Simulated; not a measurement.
A relaxed structure of Hf. Space group P6₃/mmc (No. 194), hcp (Mg type). These are r2SCAN (plane waves to 500 eV, PAW, scalar-relativistic) values and carry that method's errors.

Space group P6₃/mmc (No. 194); a = b = 3.1978 Å, c = 5.0474 Å, α = β = 90.00°, γ = 120.00°

```csv
atom,site,symmetry,x,y,z
Hf,2d,-6m2,0.6667,0.3333,0.2500
```

```yaml
volume_per_atom: 22.35 Å³
band_gap: zero (metallic)
Density of states at the Fermi level: about 0.57 states/eV/atom (0.05 eV Fermi–Dirac broadening, 17×17×9 k-mesh)
shortest_distances: Hf–Hf 3.13 Å
k-mesh: 17×17×9
```

Band energies at high-symmetry points (eV from the Fermi level; labels of this space group; no spin-orbit coupling), from −5 eV up to 0.9 eV:

| point | energies |
|---|---|
| Γ | -3.86 0.46 |
| M | -3.51 -2.88 -2.34 -1.01 |
| K | -2.21 -1.97 -1.97 -1.59 0.43 0.43 |
| A | 0.15 0.15 |
| L | -3.55 -3.55 -1.03 -1.03 |
| H | -1.76 -1.76 -1.59 -1.59 -0.33 -0.33 |

No spin polarisation in the result.

The run could not lose the symmetry of its start; a randomly shaken copy of 2 atoms returns to this structure.

All atoms sit on sites fixed by symmetry, so only the cell could relax.
